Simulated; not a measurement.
V: a scan of SCF settings

The cell (1 atom) is V as an experimental structure (space group Im-3m). Source: COD entry 9012770; the sample's temperature and pressure aren't taken into account, and it need not be the stable phase.

```
CELL_PARAMETERS angstrom
-1.51205 1.51205 1.51205
1.51205 -1.51205 1.51205
1.51205 1.51205 -1.51205
ATOMIC_POSITIONS crystal
V 0.00000 0.00000 0.00000
```

Numbers behind element symbols give the atom's place in this list.

Theory: development build ahead of 0.2.0, DFT, PBE, PAW, plane waves, scalar-relativistic.

| Setting | Value |
| --- | --- |
| Plane-wave cutoff | 420 eV |
| k-point mesh | 12×12×12 (Γ-centred) |
| Occupations | Fermi–Dirac smearing, 0.05 eV |
| Spin | collinear, starting moments V1 2.00 μB |

The total moment includes the space between the atomic spheres.

The starting density is a sum of atomic densities. β is the mixing step of the charge; the magnetisation has a step of its own, which the program sets unless it is named.

With one magnetic atom in the cell its copies can only be parallel; orders in a larger cell may lie lower. Only one magnetic start was run, with no search, so the state need not be the lowest.

The run was started with:
```sh
dft run input.yaml --threads 2 --pin off --max-ram 5120MiB --backend cpu --events-out ev --progress --plain --runs-dir out
```

Machine: 2 threads of Arm Neoverse V1, on a shared host.

One run per row. The search for lower states is off throughout, and rows that name a mixer don't switch to direct minimisation unless they say so. “A, then B” is a new run with the settings A changed by B. Counts include iterations that the program adds to test a close or to solve more bands, and some failed runs stop two short of their limit.

```csv
settings,iteration limit,outcome,wall time (s),result against the default run
default SCF settings,default,converged in 17 iterations,2.3,reference
direct minimisation,150,converged in 12 iterations,4.1,the same free energy
tetrahedron occupations,60,converged in 16 iterations,1.8,"free energy shifted by +2.7 meV/atom, zero-width estimate shifted by -6.3 meV/atom, pressure -4.8 GPa against -4.6"
"Anderson, β 1.2, history 8",60,input refused,0.02,"invalid value for `scf.mixing.beta`: must be finite and in (0, 1]; got 1.2"
"Anderson, β 1.2, history 8, then β lowered to 0.3",60,converged in 26 iterations,2.2,the same free energy
"Fermi–Dirac smearing, width 1.2 eV",60,converged in 15 iterations,1.7,"free energy shifted by -3163 meV/atom, zero-width estimate shifted by -281 meV/atom, so these numbers say nothing of the material, pressure 31.0 GPa against -4.6"
"Fermi–Dirac width 0.001 eV, no switch to direct minimisation",60,converged in 28 iterations,2.5,"free energy shifted by +9.2 meV/atom, zero-width estimate shifted by +0.3 meV/atom, pressure -4.4 GPa against -4.6, moments V1 0.11 μB against V1 0.00"
"Broyden, β 0.5, history 8, no preconditioner",60,converged in 22 iterations,2.3,the same free energy
"Broyden, β 0.7, preconditioner Kerker",60,converged in 21 iterations,2,the same free energy
1 band beyond the filled ones,60,converged in 17 iterations,1.6,the same free energy
unknown smearing fermi,default,input refused,0.02,YAML parse error: error: line 18 column 26: unknown occupation method `fermi` (expected fermi_dirac ∣ gaussian ∣ methfessel_paxton ∣ cold ∣ fixed ∣ tetrahedron ∣ [...]
cutoff 60 eV,60,converged in 14 iterations,0.53,"free energy shifted by +351184 meV/atom, so these numbers say nothing of the material, pressure -4509.1 GPa against -4.6"
```

With the default settings (MSR1 mixing, preconditioner none) the run converges, non-magnetic, no gap on the k-mesh. At the default threshold and band count the same state takes 12 iterations at best (“direct minimisation”) and 26 at worst (“Anderson, β 1.2, history 8, then β lowered to 0.3”). 2 of 12 runs gave no result.
